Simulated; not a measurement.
All numbers below come from DFT PBEsol, scalar-relativistic, plane waves, PAW.

Settings: cutoff 420 eV, Γ-centred mesh 12×8×8 on the computed 4-atom cell, Gaussian smearing of 0.10 eV; no spin polarisation.

```
CELL_PARAMETERS angstrom
3.26051 -0.01975 0.00675
-0.03146 5.25499 0.01672
0.01152 0.01791 5.53215
ATOMIC_POSITIONS crystal
Li 0.47294 0.99669 0.16069
Mg 0.97883 0.98523 0.67419
Mg 0.01304 0.49678 0.30288
Mg 0.53518 0.52131 0.86224
```

(1) Is this geometry at equilibrium? Which atom feels the largest force?

(2) Give all forces and the stress.

Answers

(1) It isn't. Atom 4 (Mg) feels (-0.19, -0.35, -0.64) eV/Å, 0.757 eV/Å in size.

(2)
```json
{"atom": "Li1", "Fx": "0.059", "Fy": "0.072", "Fz": "0.106"}
{"atom": "Mg2", "Fx": "0.127", "Fy": "0.328", "Fz": "-0.152"}
{"atom": "Mg3", "Fx": "0.004", "Fy": "-0.048", "Fz": "0.688"}
{"atom": "Mg4", "Fx": "-0.191", "Fy": "-0.353", "Fz": "-0.642"}
```
Stress (GPa, compression positive):
```
-2.38  0.38 -0.33
 0.38 -2.60 -0.36
-0.33 -0.36 -0.54
```

The PBEsol single point behind this (4 atoms in its input) needed 31 s (wall time) on one thread (processor not recorded). The command was `dft run input.yaml --threads 1 --pin off --max-ram 1331MiB --backend cpu --events-out ev --progress --plain --runs-dir out`. The program was a development build.
